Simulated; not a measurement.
K₃Na: two-dimensional strain map

Computed with DFT PBEsol, scalar-relativistic, plane waves, PAW. Cutoff 420 eV, Γ-centred 8×8×8 k-points, Gaussian smearing of 0.15 eV. No spin polarisation. Energies are free energies at this smearing, counted from the undisturbed cell; pressure is positive in compression.

The undisturbed cell (relaxed at this level; it needn't be the usual structure):

```
K Na
1.0
     6.25199    0.00000    0.00000
     0.00000    6.25199    0.00000
     0.00000    0.00000    6.25199
K Na
3 1
Cartesian
  0.0000 3.1260 3.1260
  3.1260 0.0000 3.1260
  3.1260 3.1260 0.0000
  0.0000 0.0000 0.0000
```

The cell is strained by p along both x and y and by q along z, fractional coordinates fixed. Points are written (p, q).

Energy above the undisturbed cell in meV/atom (a dash: not computed):

| p \ q | -0.030 | -0.015 | 0.000 | 0.015 | 0.030 |
| --- | --- | --- | --- | --- | --- |
| -0.030 | 7.8 | 5.5 | 3.7 | 2.4 | 1.6 |
| -0.015 | 3.6 | 2.0 | – | – | – |
| 0.000 | – | – | 0.0 | – | – |

Pressure in GPa:

| p \ q | -0.030 | -0.015 | 0.000 | 0.015 | 0.030 |
| --- | --- | --- | --- | --- | --- |
| -0.030 | 0.5 | 0.4 | 0.3 | 0.2 | 0.2 |
| -0.015 | 0.3 | 0.2 | – | – | – |
| 0.000 | – | – | 0.0 | – | – |

Cost: 8 of the runs behind this (PBEsol single point; inputs of 4 atoms) took 10 to 25 s of wall time each (median 20 s), on one thread (processor not recorded). The program was a development build.
